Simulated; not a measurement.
Task: Monolayer HfAs4Ge2 (MA2Z4 (octahedral core, outer Z over the far inner Z)-type, P-3m1 in the vacuum cell, 7 atoms) is relaxed with r²SCAN+D4 in a plane-wave PAW code. What in-plane lattice and thickness result?

Result: a = 3.826 Å; 9.94 Å between the outermost nuclei.

Electronic character: metallic. Work function: 4.62 eV. Gap with spin–orbit coupling: none. Bader charges: As -1.09 to -0.33, Ge +0.50, Hf +1.82 e.

The layer was typed in or built on a layer type; whether it exists free-standing was not checked. The r²SCAN+D4 relaxation kept the symmetry of its start; whether a distortion lowers the energy is not shown. The run is not spin-polarised. Scalar-relativistic: spin–orbit coupling is off unless named, which matters more the heavier the elements.

Potentials: the later of the program's two PAW sets.
